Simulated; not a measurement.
A relaxed structure of ZrSe2 is spoiled in several ways and relaxed again each time (noise and exchanges are one random draw each; pressure is positive under compression). Computed with PBEsol (plane waves to 420 eV, PAW, scalar-relativistic).

```cif
data_Se2Zr
_chemical_formula_sum 'Zr1 Se2'
_space_group_name_H-M_alt 'P-3m1'
_space_group_IT_number 164
_space_group_name_Hall '-P 3 2"'
_cell_length_a 3.72779
_cell_length_b 3.72779
_cell_length_c 6.13460
_cell_angle_alpha 90.000
_cell_angle_beta 90.000
_cell_angle_gamma 120.000
loop_
_atom_site_label
_atom_site_type_symbol
_atom_site_symmetry_multiplicity
_atom_site_Wyckoff_symbol
_atom_site_fract_x
_atom_site_fract_y
_atom_site_fract_z
_atom_site_occupancy
Zr1 Zr 1 a 0.00000 0.00000 0.00000 1
Se1 Se 2 d 0.33333 0.66667 0.25896 1
```

```tsv
change	first pressure (GPa)	first V (Å³/atom)	released (eV/atom)	moves	outcome	final group	E − E(parent) (eV/atom)
with one Se and one Zr atom exchanged in a cell of 3 atoms	-2.1	24.61	1.47	12	returns to the parent	P-3m1	0.000
deformed by the Cartesian strain tensor (xx, yy, zz, yz, xz, xy) = (-0.107, -0.020, 0.026, -0.020, 0.004, 0.011)	___	22.08	___	12	___	___	___
with every coordinate shifted by Gaussian noise of σ = 0.1 Å	-4.0	24.61	0.07	9	returns to the parent	P-3m1	0.000
```

Task: Some entries are withheld; supply them.

Result: 
- deformed by the Cartesian strain tensor (xx, yy, zz, yz, xz, xy) = (-0.107, -0.020, 0.026, -0.020, 0.004, 0.011), first pressure (GPa): 11.1
- deformed by the Cartesian strain tensor (xx, yy, zz, yz, xz, xy) = (-0.107, -0.020, 0.026, -0.020, 0.004, 0.011), released (eV/atom): 0.14
- deformed by the Cartesian strain tensor (xx, yy, zz, yz, xz, xy) = (-0.107, -0.020, 0.026, -0.020, 0.004, 0.011), outcome: returns to the parent
- deformed by the Cartesian strain tensor (xx, yy, zz, yz, xz, xy) = (-0.107, -0.020, 0.026, -0.020, 0.004, 0.011), final group: P-3m1
- deformed by the Cartesian strain tensor (xx, yy, zz, yz, xz, xy) = (-0.107, -0.020, 0.026, -0.020, 0.004, 0.011), E − E(parent) (eV/atom): 0.000

First-step values come from each run's starting, coarser k-mesh (7×7×4, 8×7×4). The runs use different k-meshes, so differences are rounded accordingly. No spin polarisation in the result.
